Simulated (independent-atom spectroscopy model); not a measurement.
X-ray reflectivity of PbS / W / Cr / Si

Model calculation of the specular X-ray reflectivity by Parratt recursion with Névot-Croce roughness and Henke factors; no beam divergence or background; θ is the grazing angle of incidence, not 2θ. Photon energy 6930.3 eV; layers from the top.

```
layer  density (g/cm³)  thickness (nm)  roughness of its top (nm)
  PbS             6.76            3.17                       0.96
    W            17.24            4.03                       0.94
   Cr             6.19            3.67                        0.7
   Si             2.33       substrate                       0.82
```

(θ (°), log₁₀ R): (0.100, -0.02), (0.150, -0.04), (0.200, -0.05), (0.250, -0.07), (0.300, -0.09), (0.350, -0.12), (0.400, -0.16), (0.450, -0.23), (0.500, -0.31), (0.550, -0.44), (0.600, -0.61), (0.650, -0.84), (0.700, -1.10), (0.750, -1.38), (0.800, -1.66), (0.850, -1.91), (0.900, -2.11), (0.950, -2.25), (1.000, -2.35), (1.050, -2.43), (1.100, -2.51), (1.150, -2.62), (1.200, -2.76), (1.250, -2.96), (1.300, -3.22), (1.350, -3.57), (1.400, -4.05), (1.450, -4.58), (1.500, -4.46), (1.550, -4.15), (1.600, -3.98), (1.650, -3.91), (1.700, -3.92), (1.750, -3.97), (1.800, -4.07), (1.850, -4.21), (1.900, -4.37), (1.950, -4.55), (2.000, -4.75), (2.050, -4.95)

The reflectivity stays below one half from 0.5° on. Away from its ends the grid shows 1 minimum deeper than 0.02 in log₁₀ R, and log₁₀ R is -5.0 at 2.05°.
